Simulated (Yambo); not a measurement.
A free-standing WSe2 monolayer (symmetry P-6m2, slab cell 16.3 Å high) under biaxial strain of -3 % in the plane; a = 3.1731 Å, b = 3.1731 Å, c = 16.3000 Å, α = 90.00°, β = 90.00°, γ = 120.00°. With the G0W0 scissor the direct gap on the mesh is 3.00 eV.

### Question
Can the lowest exciton of this BSE run be trusted, and with what binding energy? (Yambo, PBE bands; 18×18×1 mesh, 6 valence and 4 conduction bands, static screening with 60 bands and a 3 Ry block, scissor 0.86 eV, Tamm-Dancoff, stochastic integration of W near q = 0.)

### Answer
The mesh holds a bound state, but the numbers are provisional. These are vertical excitations (zero momentum); the indirect quasiparticle gap, about 2.22 eV, is smaller than the direct one (3.00 eV on the GW mesh). The lowest state lies at 2.49 eV (strong for light along x, 2 states within 2 meV), the direct quasiparticle gap on this mesh at 3.00 eV. Its binding energy, counted from that gap, is 0.52 eV; it spreads over about 20 k points of the mesh. Convergence with the mesh was not shown. The scissor comes from a G0W0 run whose convergence isn't established. Without spin-orbit coupling, band edges of such heavy elements can be off by tenths of an eV.

Geometry strained from the cell relaxed with PBEsol, atoms relaxed again.

The potentials are those of PseudoDojo's stringent table.
